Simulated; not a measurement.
Formation energies at 0 K from LDA in a plane-wave PAW code, against the elements in the same set-up, with no fitted corrections:

```tsv
phase	ΔH_f (eV/atom)
AgAu3, Cu3Au type	-0.046
Ag3Au, Cu3Au type	-0.046
```

**Question.** Is AgAu, R-3m (Ag on 3a, Au on 3b) stable against these phases and the elements? Estimate its formation energy too.

**Answer.** Its ΔH_f is -0.046 eV/atom. The lowest competing mixture is 0.50 AgAu3 + 0.50 Ag3Au (fractions of atoms) at -0.046 eV/atom, so the two are level to the digits shown, too close to call this ordering stable or unstable. The CuAu-type (L1_0) ordering of AgAu, a natural rival at the same composition, is not among the phases compared, and real Ag–Au alloys are disordered fcc solid solutions. The full set behind this holds at least three quarters of the ordered compounds of these elements in the selection from the Crystallography Open Database that was checked; others could change the result.

Standing as an ambient phase not checked: AgAu, R-3m (Ag on 3a, Au on 3b); AgAu3, Cu3Au type; Ag3Au, Cu3Au type. Perhaps ordered models of mixed-site phases: AgAu, R-3m (Ag on 3a, Au on 3b). All cells were relaxed under the symmetry of their starts (and spin orders); stability against distortions was not tested throughout. Rows with no word on spin ran without spin polarisation. Spin–orbit coupling is left out wherever it is not named.

Potentials: the later of the program's two PAW sets.

Formation energies count from the lowest solids of the elements computed at the same level: for Au the fcc cell, for Ag a four-layer hexagonal (4H) stacking, though real silver is fcc.
